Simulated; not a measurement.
An input (plane waves, PAW) for CmCl₂ in the fluorite structure that has something wrong with it:

```yaml
crystal:
  lattice:
    - [0.0, 3.413833502, 3.413833502]
    - [3.413833502, 0.0, 3.413833502]
    - [3.413833502, 3.413833502, 0.0]
  atoms:
    - { symbol: Cm, position: [0.0, 0.0, 0.0], spin: 7.0 }
    - { symbol: Cl, position: [0.25, 0.25, 0.25] }
    - { symbol: Cl, position: [0.75, 0.75, 0.75] }
basis:
  ecutwfc: 420
  ecutrho_ratio: 4
kpoints:
  mp_grid: { grid: [0, 8, 8] }
hamiltonian:
  xc: pbe
scf:
  occupations: { method: gaussian, width: 0.05 }
  max_iter: 80
output:
  forces: true
  stress: true
magnetization:
  spin_polarized: true
```

Launched as:
```sh
dft run input.yaml --threads 2 --pin off --max-ram 3072MiB --backend cpu --events-out ev --progress --plain --runs-dir out
```

What is wrong with it?

A k-mesh with a zero. Against the sound input: kpoints.mp_grid.grid: [8, 8, 8] → [0, 8, 8] (the cap on iterations is only a precaution).

What the program printed:

```
Error: invalid value for `kpoints.mp_grid.grid`: each dimension must be in 1..=255
```

The input was refused before any iteration. It ran for 0.05 s on 2 threads of Arm Neoverse V1, with other jobs on the host, peak memory 0.07 GiB. The run before the change (PBE, 420 eV, 8×8×8 mesh) gave:

| run | P (GPa) | gap on the mesh (eV) | cell moment (μB) | largest force component (eV/Å) |
| --- | --- | --- | --- | --- |
| sound | 0.0 | metal | 6.45 | 0.000 |

The two runs also differ in their start: the sound one had the moments 6.81, 0.00, 0.00 μB typed, and went on from the state of an earlier run.

This is a trial structure made by placing the elements on a prototype's sites, so it needn't be the stable form.

Of that run: Semilocal functionals without a Hubbard U often give a metal, as here, for f-electron compounds that are insulators.

A lower state of the open shells can't be excluded.
